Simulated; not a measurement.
## TiP₄Si₂ as a free-standing sheet: computed properties

TiP4Si2:
```yaml
crystal:
  lattice:
    - [3.52415, 0.00000, 0.00000]
    - [-1.76207, 3.05200, 0.00000]
    - [0.00000, 0.00000, 45.00000]
  atoms:
    - { symbol: P, position: [0.33333, 0.66667, 0.39782] }
    - { symbol: Si, position: [0.66667, 0.33333, 0.41948] }
    - { symbol: P, position: [0.66667, 0.33333, 0.46858] }
    - { symbol: Ti, position: [0.00000, 0.00000, 0.50000] }
    - { symbol: P, position: [0.33333, 0.66667, 0.53142] }
    - { symbol: Si, position: [0.33333, 0.66667, 0.58052] }
    - { symbol: P, position: [0.66667, 0.33333, 0.60218] }
```
The layer is periodic in x and y and isolated along z.

Method: r²SCAN+D4 (plane waves, PAW). Lattice and atoms are relaxed at this level; other levels are named.

**Structure**

```
Quantity                                    Result
-------------------------------------  -----------
In-plane lattice                       a = 3.524 Å
Distance between the outermost nuclei       9.20 Å
```

**Electronic structure**

```
Property                Result
--------------------  --------
Electronic character  metallic
Work function          5.22 eV
```

Space group P-3m1 (MA2Z4 (octahedral core, outer Z over the far inner Z)-type). The layer was typed in or built on a layer type; whether it exists free-standing was not checked. The cell was relaxed with r²SCAN+D4 under the symmetry of its start; its stability against distortions is not shown here. No spin polarisation was allowed.

Potentials: the later of the program's two PAW sets.
